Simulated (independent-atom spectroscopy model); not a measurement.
**X-ray reflectivity of AlAs / Nb₂O₅ / SiO₂**

Simulated: specular X-ray reflectivity by Parratt recursion with Névot-Croce roughness and Henke factors; no beam divergence or background; θ is the grazing angle of incidence, not 2θ. Photon energy 17479.3 eV; layers from the top.

```
layer  density (g/cm³)  thickness (nm)  roughness of its top (nm)
 AlAs              3.2            47.2                       0.37
Nb₂O₅             4.08            14.7                       0.48
 SiO₂              2.2       substrate                        0.9
```

| θ (°) | log₁₀ R |
| --- | --- |
| 0.06 | -0.03 |
| 0.07 | -0.03 |
| 0.08 | -0.04 |
| 0.09 | -0.05 |
| 0.1 | -0.07 |
| 0.11 | -0.14 |
| 0.12 | -0.68 |
| 0.13 | -1.01 |
| 0.14 | -0.75 |
| 0.15 | -1.43 |
| 0.16 | -1.37 |
| 0.17 | -1.45 |
| 0.18 | -2.04 |
| 0.19 | -1.80 |
| 0.2 | -2.28 |
| 0.21 | -1.89 |
| 0.22 | -2.16 |
| 0.23 | -2.80 |
| 0.24 | -2.04 |
| 0.25 | -2.30 |
| 0.26 | -3.27 |
| 0.27 | -2.41 |
| 0.28 | -2.53 |
| 0.29 | -3.07 |
| 0.3 | -2.80 |
| 0.31 | -2.95 |
| 0.32 | -3.04 |
| 0.33 | -2.83 |
| 0.34 | -3.21 |
| 0.35 | -3.45 |
| 0.36 | -2.90 |
| 0.37 | -3.08 |
| 0.38 | -3.95 |
| 0.39 | -3.26 |
| 0.4 | -3.17 |
| 0.41 | -3.62 |
| 0.42 | -3.64 |
| 0.43 | -3.51 |
| 0.44 | -3.67 |
| 0.45 | -3.57 |

The reflectivity stays below one half from 0.12° on. Away from its ends the grid shows 12 minima deeper than 0.02 in log₁₀ R, and log₁₀ R is -3.6 at 0.45°. Above the critical angle this step would barely resolve the fastest fringes.
